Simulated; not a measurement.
## CoNbS2: computed property card

CoNbS2:
```yaml
crystal:
  lattice:
    - [3.30883, 0.00000, 0.00000]
    - [-1.65441, 2.86553, 0.00000]
    - [0.00000, 0.00000, 11.39822]
  atoms:
    - { symbol: S, position: [0.33333, 0.66667, 0.60991] }
    - { symbol: Nb, position: [0.00000, 0.00000, 0.75000] }
    - { symbol: S, position: [0.33333, 0.66667, 0.89009] }
    - { symbol: Co, position: [0.00000, 0.00000, 0.00000] }
    - { symbol: S, position: [0.66667, 0.33333, 0.10991] }
    - { symbol: Nb, position: [0.00000, 0.00000, 0.25000] }
    - { symbol: S, position: [0.66667, 0.33333, 0.39009] }
    - { symbol: Co, position: [0.00000, 0.00000, 0.50000] }
```

Space group P6_3/mmc (No. 194); conventional cell a = b = 3.309 Å, c = 11.398 Å, α = β = 90.00°, γ = 120.00°.

Method: PBE+D3(BJ) (plane waves, PAW). Structure relaxed to zero pressure with the same functional. Other levels are named where they apply.

### Cell and energy

Volume per atom: 13.51 Å³
Density: 6.64 g/cm³
Formation energy from the elements (no fitted shifts): -0.88 eV/atom

### Electronic structure

Electronic character: metallic (no gap)
Density of states at the Fermi level: 0.26 states/eV per atom (mean over ±0.08 eV)

### Magnetism

Magnetic order: non-magnetic (starting moments vanished)

### Mechanics

Elastic constants (relaxed ions, GPa): C11 = 302, C12 = 123, C13 = 122, C33 = 357, C44 = 117
Mechanical stability: stable (all eigenvalues of C positive)
Hill bulk and shear moduli: 188 and 104 GPa
Young's modulus: 263 GPa
Poisson's ratio: 0.27
Debye temperature from the elastic constants: 550 K

### Charges

* **Bader charges**: S -0.92, Nb +1.33, Co +0.51 e

The cell is a constructed one: a structure type filled with these elements; neither database checked (COD, Materials Project) lists it. Its standing as an ambient phase is unchecked. The PBE+D3(BJ) relaxation kept the symmetry of its start; its stability against distortions is not shown here. The workflow began spin-polarised and lost its moments. As this level gives no gap, shear constants depend on the k-mesh and smearing (Fermi–Dirac, 0.1 eV here). The references are the lowest solids computed at this level, not always the standard phases. Scalar-relativistic: spin–orbit coupling is off unless named, which matters more the heavier the elements.

Potentials: the later of the program's two PAW sets.
